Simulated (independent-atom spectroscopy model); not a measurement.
Simulated microprobe data: single-scattering Monte Carlo (8000 tracks, Dirac elastic cross sections, Joy-Luo stopping), k-ratios against notional pure-element standards, absorption on the way out, no fluorescence or Coster-Kronig feeding. H to Be give no line.

Question: At 20 keV and take-off angle 52.5° a compound of density 7.622 g/cm³ gives the k-ratios Ni Kα 0.207, Te Lα 0.783. It holds only these elements. What is its simplest formula?

Answer: The composition follows by iterating the matrix correction: NiTe₂, with mass fractions Ni 18.7 %, Te 81.3 %. The matrix corrections, mass fraction over k-ratio, are Ni 0.90, Te 1.04; the escaping fractions of the generated X-rays are Ni 0.93, Te 0.88.

Run: 0.83 s of CPU time on 1 thread of Intel(R) Xeon(R) Processor @ 2.60GHz (shared host), peak memory 0.87 GiB. The time includes the standards where they had not yet been cached.
